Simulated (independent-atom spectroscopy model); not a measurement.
## X-ray reflectivity of GaP / PbS / GaAs

Model calculation of the specular X-ray reflectivity by Parratt recursion with Névot-Croce roughness and Henke factors; no beam divergence or background; θ is the grazing angle of incidence, not 2θ. Photon energy 10000 eV; layers from the top.

| layer | density (g/cm³) | thickness (nm) | roughness of its top (nm) |
| --- | --- | --- | --- |
| GaP | 4.01 | 6.77 | 0.16 |
| PbS | 7.26 | 24.6 | 0.4 |
| GaAs | 5.32 | substrate | 0.86 |

| θ (°) | log₁₀ R |
| --- | --- |
| 0.08 | -0.01 |
| 0.11 | -0.01 |
| 0.14 | -0.02 |
| 0.17 | -0.02 |
| 0.2 | -0.04 |
| 0.23 | -0.06 |
| 0.26 | -0.16 |
| 0.29 | -0.81 |
| 0.32 | -1.90 |
| 0.35 | -2.59 |
| 0.38 | -2.26 |
| 0.41 | -2.59 |
| 0.44 | -2.32 |
| 0.47 | -2.02 |
| 0.5 | -2.21 |
| 0.53 | -2.41 |
| 0.56 | -2.26 |
| 0.59 | -2.34 |
| 0.62 | -2.66 |
| 0.65 | -2.80 |
| 0.68 | -2.79 |
| 0.71 | -3.05 |
| 0.74 | -3.62 |
| 0.77 | -3.72 |
| 0.8 | -3.84 |
| 0.83 | -4.71 |
| 0.86 | -4.12 |
| 0.89 | -3.79 |
| 0.92 | -3.85 |
| 0.95 | -3.77 |
| 0.98 | -3.56 |
| 1.01 | -3.53 |
| 1.04 | -3.64 |
| 1.07 | -3.67 |
| 1.1 | -3.64 |
| 1.13 | -3.73 |
| 1.16 | -3.92 |
| 1.19 | -4.05 |
| 1.22 | -4.14 |
| 1.25 | -4.35 |
| 1.28 | -4.69 |
| 1.31 | -4.84 |
| 1.34 | -4.88 |
| 1.37 | -4.96 |
| 1.4 | -4.80 |
| 1.43 | -4.61 |
| 1.46 | -4.54 |
| 1.49 | -4.51 |
| 1.52 | -4.45 |
| 1.55 | -4.42 |
| 1.58 | -4.44 |
| 1.61 | -4.50 |
| 1.64 | -4.55 |
| 1.67 | -4.61 |
| 1.7 | -4.73 |
| 1.73 | -4.87 |
| 1.76 | -5.00 |
| 1.79 | -5.14 |
| 1.82 | -5.30 |
| 1.85 | -5.39 |

The reflectivity stays below one half from 0.29° on. Away from its ends the grid shows 7 minima deeper than 0.02 in log₁₀ R, and log₁₀ R is -5.4 at 1.85°. Above the critical angle this step would barely resolve the fastest fringes.
